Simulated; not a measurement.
A starting guess for YN:

```xyz
2
Lattice="1.6845 0.9726 2.8831 -1.6845 0.9726 2.8831 0.0000 -1.9452 2.8831" Properties=species:S:1:pos:R:3 pbc="T T T"
Y      0.0000     0.0000     6.5942
N      0.0000     0.0000     2.0551
```

Question: What pressure and largest force component does plane-wave PAW PBEsol find here?

Answer: 3.8 GPa and 0.65 eV/Å.

Question: Cell and atoms are relaxed under the start's symmetry. What changes?

Answer: The volume grows by 1.0 % and the energy changes by -47 meV/atom; space group Fm-3m (from R3m). Structure at the end of this first relaxation, on a 9×9×9 k-mesh:
```xyz
2
Lattice="1.7171 0.9914 2.8039 -1.7171 0.9914 2.8039 0.0000 -1.9827 2.8039" Properties=species:S:1:pos:R:3 pbc="T T T"
Y      0.0000     0.0000     6.3089
N      0.0000     0.0000     2.1029
```

No spin polarisation was allowed.

Potentials: the later of the program's two PAW sets.
